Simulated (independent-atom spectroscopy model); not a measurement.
Simulated: angle-resolved photoelectron peak ratio of a uniform film on a substrate, with effective attenuation lengths from TPP-2M inelastic mean free paths (nominal band gaps) corrected for elastic scattering by the single-scattering albedo, Dirac-Hartree-Slater cross sections, magic-angle geometry in the dipole approximation. Angles are from the surface normal. Film SiC (2.83 g/cm³) on SiO₂ (2.2 g/cm³), photon energy 1486.7 eV, peaks C 1s (film) and O 1s (substrate).

Attenuation lengths: 2.40 nm for the film peak in the film, 1.98 nm for the substrate peak in the film and 2.59 nm in the substrate.

Task: The model is R = R∞·[1 − exp(−d/(L_f cos θ))]/exp(−d/(L_s cos θ)), with L_f and L_s the lengths of the film and substrate peaks in the film, and R∞ = 0.3040 the ratio of the two bulk signals. How thick is the film?

| emission angle (°) | film/substrate ratio |
| --- | --- |
| 0 | 40.5 |
| 10 | 43.8 |
| 20 | 55.8 |
| 30 | 87.3 |
| 40 | 184 |

Result: d = 9.7 nm. At normal emission 1 − exp(−d/L_f) = 0.982 and exp(−d/L_s) = 0.00737, which gives R ≈ 40.5.
